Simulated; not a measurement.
The relaxed structure here is a generated cell of Sn: the first start was made by placing the elements on the sites of a structure type, and the end was not matched to a known phase here, so it may be hypothetical. Known forms of Sn include space group No. 141, 227.

One stationary structure of Sn. Space group Cmmm (No. 65). These are r2SCAN (plane waves to 500 eV, PAW, scalar-relativistic) values and carry that method's errors.

```cif
data_Sn2
_chemical_formula_sum 'Sn2'
_space_group_name_H-M_alt 'Cmmm'
_space_group_IT_number 65
_space_group_name_Hall '-C 2 2'
_cell_length_a 3.29044
_cell_length_b 5.51104
_cell_length_c 3.04388
_cell_angle_alpha 90.000
_cell_angle_beta 90.000
_cell_angle_gamma 90.000
loop_
_atom_site_label
_atom_site_type_symbol
_atom_site_symmetry_multiplicity
_atom_site_Wyckoff_symbol
_atom_site_fract_x
_atom_site_fract_y
_atom_site_fract_z
_atom_site_occupancy
Sn1 Sn 2 c 0.00000 0.50000 0.50000 1
```
(The calculation used a cell of 1 atom; values per cell refer to that cell.)

| Property | Result |
|---|---|
| Volume per atom | 27.60 Å³ |
| Band gap | no gap (metallic) |
| Density of states at the Fermi level | about 0.50 states/eV/atom (0.05 eV Fermi–Dirac broadening, 16×16×15 k-mesh) |
| Shortest distances | Sn–Sn 3.04 Å |
| k-mesh | 16×16×15 |

No spin polarisation in the result.

The run could not lose the symmetry of its start, so the end can be a saddle point.

It was reached from a disturbed copy of a P6₃/mmc (No. 194) cell (hcp (Mg type)), against which it lies -0.10 eV/atom.
